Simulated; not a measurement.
V5Si3:
```
V5Si3
1.0
    7.10541     0.00000     0.00000
   -3.55271     6.15347     0.00000
    0.00000     0.00000     4.80120
V Si
10 6
Cartesian
  5.35577   0.00000   3.60090
  1.74964   0.00000   1.20030
  2.67788   4.63823   1.20030
  0.87482   1.51524   3.60090
 -2.67788   4.63823   3.60090
 -0.87482   1.51524   1.20030
  3.55271   2.05116   0.00000
  0.00000   4.10231   0.00000
  0.00000   4.10231   2.40060
  3.55271   2.05116   2.40060
  4.29587   0.00000   1.20030
  2.80955   0.00000   3.60090
  2.14793   3.72033   3.60090
  1.40477   2.43314   1.20030
 -2.14793   3.72033   1.20030
 -1.40477   2.43314   3.60090
```
The run started spin-polarised and ended ferrimagnetic, with the first six V atoms opposed to the other four and a net moment of 3.76 μB per cell.

Relaxed with r²SCAN. Special points in fractions of this cell's reciprocal vectors: Γ (0.000, 0.000, 0.000); M (0.500, 0.000, 0.000); K (0.333, 0.333, 0.000); A (0.000, 0.000, 0.500); L (0.500, 0.000, 0.500); H (0.333, 0.333, 0.500).

Q: List the band energies nearest the Fermi level at these points for the unnamed program at the r²SCAN level (PAW).

A: In eV from the Fermi level; about four levels below and three above (degenerate sets whole), none deeper than 8.9 eV; points with the same levels are listed once.

```
k                                  below                above
---  -----------------------------------  -------------------
Γ ↑              -0.41 -0.09 -0.02 -0.02       0.40 0.65 0.65
M ↑              -0.50 -0.46 -0.30 -0.06       0.13 0.34 0.54
K ↑        -0.49 -0.49 -0.34 -0.34 -0.32       0.13 0.36 0.36
A ↑              -0.56 -0.56 -0.42 -0.42  0.54 0.54 0.54 0.54
L ↑  -0.42 -0.42 -0.42 -0.42 -0.14 -0.14  0.22 0.22 0.43 0.43
H ↑  -0.68 -0.68 -0.68 -0.68 -0.37 -0.37  0.27 0.27 0.33 0.33
Γ ↓        -1.33 -1.33 -1.07 -0.68 -0.68       0.30 0.30 0.61
M ↓              -1.08 -0.82 -0.24 -0.13       0.36 0.55 0.66
K ↓              -1.35 -0.99 -0.54 -0.54       0.08 0.32 0.32
A ↓  -0.18 -0.18 -0.18 -0.18 -0.02 -0.02  0.76 0.76 0.76 0.76
L ↓              -0.14 -0.14 -0.09 -0.09  0.15 0.15 0.20 0.20
H ↓              -0.31 -0.31 -0.31 -0.31  0.10 0.10 0.74 0.74
```

Space group P6_3/mcm. The workflow started from a Materials Project entry (that database holds measured and hypothetical structures alike); the Crystallography Open Database files this formula in space group No. 193, but the cells were not matched. Whether it is the stable phase at ambient conditions was not checked. The cell was relaxed with r²SCAN under the symmetry of its start; its stability against distortions is not shown here. Magnetic state: ferrimagnetic, chosen from 3 collinear starts compared on coarse meshes (ties went to the first, and starts can fall back to one state), not a proven ground state. Other orbital occupations within this spin state were not tried. Point labels and valley counts follow the cell and symmetry of the run.

Potentials: the later of the program's two PAW sets.
